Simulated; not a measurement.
NbN in space group P-6m2 (No. 187; Nb on 1f, N on 1c) under volume change, the unnamed program at the PBEsol level (PAW), shape and atoms relaxed at each volume.

| V (Å³/atom) | E − E(relaxed) (meV/atom) | P (GPa) |
|---|---|---|
| 9.696 | 106.8 | 38.72 |
| 10.016 | [?] | [?] |
| 10.335 | 10.6 | 10.93 |
| 10.655 | 0.0 | 0.00 |
| 10.975 | 9.6 | -9.33 |
| 11.294 | 36.3 | -17.29 |
| 11.614 | [?] | [?] |

**Question.** What belongs in the gaps?

**Answer.** 
- 10.016, E − E(relaxed) (meV/atom): 44.9
- 10.016, P (GPa): 23.74
- 11.614, E − E(relaxed) (meV/atom): 77.8
- 11.614, P (GPa): -24.06

**Question.** What does a third-order Birch–Murnaghan fit give for V₀, B₀ and B′?

**Answer.** V₀ = 10.66 Å³/atom, B₀ = 336 GPa, B′ = 4.3.

The first step of the workflow began from a Materials Project structure, measured or hypothetical; the Crystallography Open Database files this formula in space group No. 187, but the cells were not matched. It is not the phase usual at ambient conditions (space group No. 225). The cell was relaxed with PBEsol under the symmetry of its start; whether a distortion lowers the energy is not shown. The run is not spin-polarised. Spin–orbit coupling is left out wherever it is not named.

Potentials: the later of the program's two PAW sets.
